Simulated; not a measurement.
Piezoelectric tensor of Si3P4

Level of theory: DFT PBE, scalar-relativistic, plane waves, PAW. Plane waves to 420 eV; Γ-centred k mesh 10×10×10; fixed occupations. No spin polarisation.

Equilibrium structure at this level:
```
CELL_PARAMETERS angstrom
-2.56156 2.56156 5.12280
2.56156 -2.56156 5.12280
2.56156 2.56156 -5.12280
ATOMIC_POSITIONS crystal
Si 0.75000 0.25000 0.50000
Si 0.25000 0.75000 0.50000
Si 0.50000 0.50000 0.00000
P 0.34521 0.88307 0.00000
P 0.88307 0.34521 0.00000
P 0.11693 0.11693 0.46214
P 0.65479 0.65479 0.53786
```

It was reached by relaxing an invented guess, and it needn't be the stable form of this composition.

Q: Give the relaxed-ion proper piezoelectric stress tensor e_iJ (C/m², Voigt columns xx yy zz yz xz xy).

A:
```
x    0.000  0.000  0.000 -0.148  0.000  0.000
y    0.000  0.000  0.000  0.000 -0.148  0.000
z    0.000  0.000  0.000  0.000  0.000 -0.188
```
Signs follow the orientation of the cell as given.

Q: With the elastic constants (GPa, Voigt order)
```
111.6  41.3  36.0   0.0   0.0   0.0
 41.3 111.6  36.0   0.0   0.0   0.0
 36.0  36.0 111.3   0.0   0.0   0.0
  0.0   0.0   0.0  61.2   0.0   0.0
  0.0   0.0   0.0   0.0  61.2   0.0
  0.0   0.0   0.0   0.0   0.0  67.1
```
find the strain coefficients d = e·C⁻¹ (pC/N).

A:
```
x    0.00  0.00  0.00 -2.42  0.00  0.00
y    0.00  0.00  0.00  0.00 -2.42  0.00
z    0.00  0.00  0.00  0.00  0.00 -2.80
```

The PBE elastic-constant run behind this (7 atoms in its input) took 31 min of wall time on one thread of Intel Xeon Platinum 8488C (Sapphire Rapids), with a peak memory of 1.3 GiB. Command: `dft run input.yaml --threads 1 --pin off --max-ram 2560MiB --backend cpu --events-out ev --progress --plain --runs-dir out`. The host was shared, and the program was a development build.
